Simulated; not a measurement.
An input for a plane-wave PAW code:

```yaml
crystal:
  lattice:
    - [4.8168998643, 0.0, 0.0]
    - [-2.4084499322, 4.17155765, 0.0]
    - [0.0, 0.0, 10.3490852148]
  atoms:
    - { symbol: Ac, position: [0.6666666667, 0.3333333333, -0.0292365127] }
    - { symbol: Ac, position: [0.3333333333, 0.6666666667, 0.4707634873] }
    - { symbol: Te, position: [0.6666666667, 0.3333333333, 0.6544365127] }
    - { symbol: Te, position: [0.3333333333, 0.6666666667, 0.1544365127] }
basis:
  ecutwfc: 600
  ecutrho_ratio: 5
kpoints:
  mp_grid: { grid: [8, 8, 4] }
hamiltonian:
  xc: pbe
scf:
  occupations: { method: gaussian, width: 0.05 }
output:
  forces: true
  stress: true
  eigenvalues: true
relax:
  f_tol: 0.01
  max_steps: 40
  cell: { stress_tol: 0.1, fix: [volume] }
```

The start was a prototype's sites filled with these elements, not a measured cell.

Output, machine lines left out:

```
Pseudopotentials: kind: paw
Pseudopotential: Ac, paw, valence charge 21, recommended cutoff 590 eV (normal), Ac.paw
Pseudopotential: Te, paw, valence charge 16, recommended cutoff 420 eV (normal), Te.paw
Crystal: 4 atoms, lattice volume = 207.954 Å³
Basis set: ecut = 600 eV, 6989 PW (Γ), exchange–correlation on 90×90×192 points (8 copies of the dense FFT grid, shifted against one another)
Bands: 45, of which v1, the nominal top of the filled ones, is band 37 counted from 1 (36 counted from 0)
Symmetry: 12 space group operations
Space group: P63mc (ITA 186), of the structure as read, at distance tolerance 5.9e-5 Å
k-points: 30 of 256 (time reversal used)
Initial density: superposition of atomic densities (chi_scale 0.1, normalization cell, long waves kept (reshape's long-wave potential 0.00 eV rms))
Initial wavefunctions: pseudopotential atomic-orbital guess
Functional: x = pbe(κ = 0.804, μ = 0.21951), c = pbe(β = 0.06672)
```

```
SCF iter   1: F=—  HF=-46034.933305 eV  |F-HF|=—  |Δ(HF+E_count)|=         —  Δρ=3.68e-2  dr2=6.54e0  ethr=3.10e-3  ⟨swp⟩=17.5  Hψ=8461  notcnv=0  defer=2
SCF iter   2: F=—  HF=-46033.323309 eV  |F-HF|=—  |Δ(HF+E_count)|=    1.61e0  Δρ=2.70e-2  dr2=2.44e0  ethr=3.10e-3  ⟨swp⟩=6.2  Hψ=3807  notcnv=0  defer=64
SCF iter   3: F=—  HF=-46032.730425 eV  |F-HF|=—  |Δ(HF+E_count)|=   5.93e-1  Δρ=6.09e-3  dr2=1.59e-1  ethr=3.10e-3  ⟨swp⟩=3.9  Hψ=2713  notcnv=0  defer=67
SCF iter   4: F=—  HF=-46032.797400 eV  |F-HF|=—  |Δ(HF+E_count)|=   6.70e-2  Δρ=3.39e-3  dr2=6.58e-2  ethr=2.15e-4  ⟨swp⟩=4.0  Hψ=2199  notcnv=0  defer=67
SCF iter   5: F=—  HF=-46032.801550 eV  |F-HF|=—  |Δ(HF+E_count)|=   4.15e-3  Δρ=1.83e-3  dr2=2.13e-2  ethr=8.89e-5  ⟨swp⟩=4.3  Hψ=2252  notcnv=0  defer=67
SCF iter   6: F=—  HF=-46032.802891 eV  |F-HF|=—  |Δ(HF+E_count)|=   1.34e-3  Δρ=1.27e-3  dr2=3.82e-3  ethr=2.88e-5  ⟨swp⟩=3.1  Hψ=2491  notcnv=0  defer=67
SCF iter   7: F=—  HF=-46032.803239 eV  |F-HF|=—  |Δ(HF+E_count)|=   3.48e-4  Δρ=4.92e-4  dr2=6.24e-4  ethr=5.16e-6  ⟨swp⟩=2.0  Hψ=2102  notcnv=0  defer=67
SCF iter   8: F=—  HF=-46032.803295 eV  |F-HF|=—  |Δ(HF+E_count)|=   5.55e-5  Δρ=1.36e-4  dr2=5.12e-5  ethr=8.44e-7  ⟨swp⟩=2.0  Hψ=2101  notcnv=0  defer=67
SCF iter   9: F=—  HF=-46032.803373 eV  |F-HF|=—  |Δ(HF+E_count)|=   7.77e-5  Δρ=3.95e-5  dr2=4.46e-6  ethr=6.92e-8  ⟨swp⟩=3.0  Hψ=2585  notcnv=0  defer=67
SCF iter  10: F=—  HF=-46032.803378 eV  |F-HF|=—  |Δ(HF+E_count)|=   5.03e-6  Δρ=1.18e-5  dr2=2.81e-7  ethr=6.02e-9  ⟨swp⟩=2.1  Hψ=1756  notcnv=0  defer=67
...
SCF 1 converged in 11 iterations: F = -46032.803378 eV  dr2 = 8.59e-8
SCF 2 converged in 6 iterations: F = -46032.807785 eV  dr2 = 3.21e-8
SCF 3 converged in 6 iterations: F = -46032.810186 eV  dr2 = 3.14e-8
SCF 4 converged in 10 iterations: F = -46032.810101 eV  dr2 = 3.89e-11
SCF 5 converged in 9 iterations: F = -46032.810711 eV  dr2 = 1.57e-10
SCF 6 converged in 10 iterations: F = -46032.810961 eV  dr2 = 2.22e-11
...
SCF iter   3: F=—  HF=-46032.810969 eV  |F-HF|=—  |Δ(HF+E_count)|=   7.33e-9  Δρ=9.01e-7  dr2=2.51e-9  ethr=1.73e-11  ⟨swp⟩=2.5  Hψ=2670  notcnv=0
SCF iter   4: F=—  HF=-46032.810969 eV  |F-HF|=—  |Δ(HF+E_count)|=   5.41e-9  Δρ=2.54e-7  dr2=3.08e-10  ethr=3.39e-12  ⟨swp⟩=2.0  Hψ=2169  notcnv=0
SCF iter   5: F=-46032.810969 eV  HF=-46032.810969 eV  |F-HF|=4.37e-11  |Δ(HF+E_count)|=  3.71e-10  Δρ=1.62e-7  dr2=7.69e-11  ethr=1.00e-12  ⟨swp⟩=10.6  Hψ=6343  notcnv=0
SCF 7 converged in 5 iterations: F = -46032.810969 eV  dr2 = 7.69e-11
```

```
SCF converged after 5 iterations
Free energy (F): -46032.810969 eV
E sigma→0 (E₀):  -46032.802311 eV
Entropy (-TS):   -0.017317 eV (-4.329 meV/atom)
Fermi energy:    8.166968 eV
--- Forces (eV/Å), atoms counted from 1 ---
  atom   1  Ac     0.00000000     0.00000000     0.00021260
  atom   2  Ac     0.00000000     0.00000000     0.00021260
  atom   3  Te     0.00000000     0.00000000    -0.00021136
  atom   4  Te     0.00000000     0.00000000    -0.00021136
--- Stress (GPa, compression-positive) ---
       -1.436943       0.000000       0.000000
        0.000000      -1.436943       0.000000
        0.000000       0.000000      -1.442389
  P = ⅓ Tr σ = -1.4388 GPa (-14.388 kbar)
--- Relaxed structure (6 steps of the walk, 5 accepted, 1 SCFs on fresh bases) ---
  F+E_penalty+E_count = -46032.81096886 eV   max|allowed force component| = 2.120e-4 eV/Å   (the final SCF, on the basis selected at the relaxed cell)
  cell:  # Å, volume = 207.9543 Å³
    - [4.87972, 0.00000, 0.00000]
    - [-2.43986, 4.22596, 0.00000]
    - [0.00000, 0.00000, 10.08433]
  atoms:
    - { symbol: Ac, position: [0.66667, 0.33333, -0.02572] }
    - { symbol: Ac, position: [0.33333, 0.66667, 0.47428] }
    - { symbol: Te, position: [0.66667, 0.33333, 0.65092] }
    - { symbol: Te, position: [0.33333, 0.66667, 0.15092] }
```

In short (PBE): energy lowered by 1.9 meV/atom, pressure -1.4 GPa, gap on the mesh zero (metallic).

Total energies depend on the potentials used, so only differences within one code and one set of settings carry meaning.

Scalar-relativistic only: spin–orbit splittings of the heavy atoms' levels are missing.

Wall-clock times with 4 atoms in the input: PBE single point, 3.4 min; PBE fixed-volume relaxation, 4.2 min. They ran on 2 threads (processor not recorded). This isn't a like-for-like benchmark. The program was a development build.
